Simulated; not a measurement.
Sn2As2Se: balancing the decomposition

The calculation used DFT PBE, scalar-relativistic, plane waves, PAW. All cells share a 420 eV cutoff and Γ-centred k meshes spaced at most about 0.3 Å⁻¹ (about 0.25 or finer for metals, 2π included). No spin polarisation.

Energies over the elements count from the elements' standard structures at the same level, with no fitted energy shifts. The references include grey tin.

These are static total energies at zero pressure. Weakly bound directions are ill-defined at this level, which has no dispersion term (SnSe Pnma). In Sn4As3 R-3m an odd number of electrons in the primitive cell allows no gap without spin; a larger cell or a magnetic state could open one. The reference forms of As and Se are held partly by dispersion forces, which this level lacks.

A trial structure of Sn2As2Se (reached from: random cell; relaxed: space group P6/mmm (No. 191), a = 5.169 Å, c = 5.827 Å) has a formation energy of 0.198 eV/atom. At its composition the lowest mixture among the elements and 10 reference phases computed alike (others may be missing) consists of these:

```csv
phase,source,ΔE_f (eV/atom)
As (solid),element,-0.001
Sn4As3 (R-3m),COD,-0.074
SnSe (Pnma),Materials Project,-0.438
```

The lowest database cell of As (-0.001) lies slightly below the reference, hence the non-zero entry.

Task: Write the balanced decomposition and find its energy per atom, per formula unit and per mole of formula units.

Result: Balancing Sn, As and Se gives 4 Sn2As2Se → 5 As + Sn4As3 + 4 SnSe. The left side holds 20 atoms, and the products take 5/20 (As), 7/20 (Sn4As3) and 8/20 (SnSe) of them. The mixture therefore lies at 5/20 × (-0.001) + 7/20 × (-0.074) + 8/20 × (-0.438) = -0.201 eV/atom. The reaction energy is -0.201 − (0.198) = -0.399 eV/atom. Times 5 atoms that is -1.995 eV per Sn2As2Se, and times 96.485 it is -192 kJ per mole of Sn2As2Se. Decomposition is downhill, so the trial structure is unstable against this mixture.
